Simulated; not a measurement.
Be₂Ru (cubic Laves (MgCu2 type), space group No. 227) at seven volumes, the unnamed program at the PBEsol level (PAW), scaled uniformly. One row is withheld.

| V (Å³/atom) | P (GPa) |
|---|---|
| 8.497 | 25.29 |
| 8.777 | ? |
| 9.058 | 7.14 |
| 9.338 | -0.02 |
| 9.618 | -6.15 |
| 9.898 | -11.39 |
| 10.178 | -15.89 |

Problem. Fit the shown pressures and predict the withheld one.

Solution. Third-order Birch–Murnaghan: P = (3/2)B₀(x^(7/2) − x^(5/2))[1 + (3/4)(B′ − 4)(x − 1)] with x = (V₀/V)^(2/3). Least squares on the six rows gives V₀ = 9.337 Å³/atom, B₀ = 220.4 GPa, B′ = 4.15. At V = 8.777, x = 1.0421 and P = 15.50 GPa. The run itself gave 15.50 GPa.

Space group Fd-3m (cubic Laves (MgCu2 type)). A made-up cell: these elements were put on the sites of a structure type; neither database checked (COD, Materials Project) lists it. Its standing as an ambient phase is unchecked. Symmetry was held in the PBEsol relaxation; whether a distortion lowers the energy is not shown. The run is not spin-polarised.

Potentials: the earlier of the program's two PAW sets. The files were generated under PBE; for other functionals the program regenerates the frozen cores, and for LDA and PBEsol the local potential too.
